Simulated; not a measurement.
In$_{2}$O$_{3}$:
```yaml
crystal:
  lattice:
    - [2.75434, 1.59022, 4.85448]
    - [-2.75434, 1.59022, 4.85448]
    - [0.00000, -3.18044, 4.85448]
  atoms:
    - { symbol: In, position: [0.14293, 0.14293, 0.14293] }
    - { symbol: In, position: [0.85707, 0.85707, 0.85707] }
    - { symbol: In, position: [0.35707, 0.35707, 0.35707] }
    - { symbol: In, position: [0.64293, 0.64293, 0.64293] }
    - { symbol: O, position: [0.54659, 0.25000, 0.95341] }
    - { symbol: O, position: [0.45341, 0.75000, 0.04659] }
    - { symbol: O, position: [0.95341, 0.54659, 0.25000] }
    - { symbol: O, position: [0.04659, 0.45341, 0.75000] }
    - { symbol: O, position: [0.25000, 0.95341, 0.54659] }
    - { symbol: O, position: [0.75000, 0.04659, 0.45341] }
```

Relaxed with r²SCAN.

Decompose the optical modes at the zone centre into irreducible representations, and say which are infrared and Raman allowed.

Point group -3m: Γ_opt = 2A1g + 2A1u + 3A2g + 2A2u + 5Eg + 4Eu. Infrared: A2u, Eu. Raman: A1g, Eg.

Assign frequencies (DFPT, plane-wave PAW r²SCAN; without the LO–TO term).

A2g 128, A1g 163, Eu 170, Eg 176, Eg 219, A1u 239, A2u 261, Eg 270, Eu 295, Eg 378, A2g 381, Eu 425, Eu 480, A2u 484, A1g 497, A1u 551, Eg 581, A2g 610 cm⁻¹.

Space group R-3c (corundum). The first step of the workflow began from a Materials Project structure, measured or hypothetical; the Crystallography Open Database files this formula in space group No. 167, but the cells were not matched. It is not the phase usual at ambient conditions (space group No. 206). The cell was relaxed with r²SCAN under the symmetry of its start; whether a distortion lowers the energy is not shown.

Potentials: the earlier of the program's two PAW sets.
